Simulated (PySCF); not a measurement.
**What different calculations give for CH6GeOSi (SMILES [CH2]1O[SiH2][GeH2]1)**

**Molecular properties.** Dipole moment: 1.48 D (HF/def2-TZVP, PySCF) [1]. Dipole moment: 1.05 D (PBE/def2-TZVP, PySCF) [1]. Highest occupied level: -10.03 eV (HF/def2-TZVP, PySCF) [1]. Highest occupied level: -6.50 eV (PBE/def2-TZVP, PySCF) [1]. Mean static polarisability: 68.2 bohr³ (HF/def2-TZVP, PySCF) [1]. Mean static polarisability: 75.3 bohr³ (PBE/def2-TZVP, PySCF) [1]. Orbital gap: 12.75 eV (HF/def2-TZVP, PySCF) [1]. Orbital gap: 5.22 eV (PBE/def2-TZVP, PySCF) [1].

[1] gas phase, geometry TPSSh-D3(BJ)/def2-SVP.

Levels differ between rows, so values are not all on one footing.
